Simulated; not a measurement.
SiSe2 (SiS2 type, space group Ibam), relaxed with PBE:

```yaml
crystal:
  lattice:
    - [-3.30744, 5.63456, 2.96628]
    - [3.30744, -5.63456, 2.96628]
    - [3.30744, 5.63456, -2.96628]
  atoms:
    - { symbol: Se, position: [0.39015, 0.31084, 0.70100] }
    - { symbol: Se, position: [0.89015, 0.18916, 0.07931] }
    - { symbol: Se, position: [0.10985, 0.81084, 0.92069] }
    - { symbol: Se, position: [0.60985, 0.68916, 0.29900] }
    - { symbol: Si, position: [0.25000, 0.25000, 0.00000] }
    - { symbol: Si, position: [0.75000, 0.75000, 0.00000] }
```

Scan: atom 4 (Se, nearest neighbour Si at 2.302 Å; its periodic images, 5.9 Å or more away, move with it) is displaced along Cartesian x, direction (1.000, 0.000, 0.000) in Cartesian axes, by s. The other atoms stay.

Method: PBE (plane waves to 420 eV, PAW, scalar-relativistic). k mesh 6×6×6 (Γ-centred), Fermi-Dirac smearing 0.05 eV. The energy includes the smearing's −TS. SiSe2 was relaxed with its symmetry unable to fall. SiSe2 is known in this chain structure, but PBE without a dispersion correction leaves the chains too far apart, so the cell is larger than the measured one. The zero of ΔE is the undisplaced structure.

### Question
Estimate the ΔE (meV/cell) for s (Å) = -0.230, -0.184, -0.092, -0.046, 0.092, 0.138, 0.184, 0.230.

### Answer
| s (Å) | ΔE (meV/cell) |
|---|---|
| -0.230 | 223.0 |
| -0.184 | 142.0 |
| -0.092 | 35.0 |
| -0.046 | 8.7 |
| 0.092 | 33.3 |
| 0.138 | 73.9 |
| 0.184 | 129.3 |
| 0.230 | 198.7 |

(For displaced atoms, the force is minus the slope of the energy, and its curvature is a force constant, which sets phonon frequencies.)
